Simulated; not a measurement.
LaGa$_{2}$ in space group P6/mmm (No. 191; La on 1a, Ga on 2d) at seven volumes, plane-wave PAW PBE, shape and atoms relaxed at each. One row is withheld.

```json
[
 {"V (Å³/atom)": "21.989", "P (GPa)": "7.46"},
 {"V (Å³/atom)": "22.714", "P (GPa)": "4.59"},
 {"V (Å³/atom)": "23.439", "P (GPa)": "2.12"},
 {"V (Å³/atom)": "24.164", "P (GPa)": "0.00"},
 {"V (Å³/atom)": "24.889", "P (GPa)": "?"},
 {"V (Å³/atom)": "25.614", "P (GPa)": "-3.34"},
 {"V (Å³/atom)": "26.339", "P (GPa)": "-4.64"}
]
```

Q: Fit the shown pressures and predict the withheld one.

A: P = (3/2)B₀(x^(7/2) − x^(5/2))[1 + (3/4)(B′ − 4)(x − 1)] with x = (V₀/V)^(2/3). Least squares on the six rows gives V₀ = 24.168 Å³/atom, B₀ = 64.8 GPa, B′ = 4.21. At V = 24.889, x = 0.9806 and P = -1.79 GPa. The run itself gave -1.81 GPa.

The workflow started from an entry of the Crystallography Open Database (COD, 293 K). Its standing as an ambient phase is unchecked. The PBE relaxation kept the symmetry of its start; its stability against distortions is not shown here. Scalar-relativistic: spin–orbit coupling is off unless named, which matters more the heavier the elements.

Potentials: the later of the program's two PAW sets.
